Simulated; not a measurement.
Stability test of a Cs3As cell

These are results of an electronic-structure code, DFT PBE, scalar-relativistic, plane waves, PAW, not measurements. Cutoff 420 eV; k points 8×8×8 on the computed 4-atom cell (Γ-centred); Gaussian smearing, width 0.10 eV; no spin polarisation.

The cell below (4 atoms, Pm-3m (No. 221)) is relaxed within its symmetry. It is a trial structure, and others of Cs3As can lie lower.

```xyz
4
Lattice="5.7459 0.0000 0.0000 0.0000 5.7459 0.0000 0.0000 0.0000 5.7459" Properties=species:S:1:pos:R:3 pbc="T T T"
Cs    0.0000    2.8730    2.8730
Cs    2.8730    0.0000    2.8730
Cs    2.8730    2.8730    0.0000
As    0.0000    0.0000    0.0000
```

For the test a repeat of it with 8 atoms was strained at random by about 1.5 %, the atoms were moved at random (σ = 0.05 Å), and all was relaxed without symmetry on a coarse k mesh with 0.1 eV smearing.


Does it come back?

It returns to Pm-3m (No. 221), within 1 meV/atom of the start's energy. No instability shows in this cell, though one random start can't exclude a very soft mode.

Cost: 3 runs of about 4.8 core-minutes in all, on Arm Neoverse V1 (shared hosts).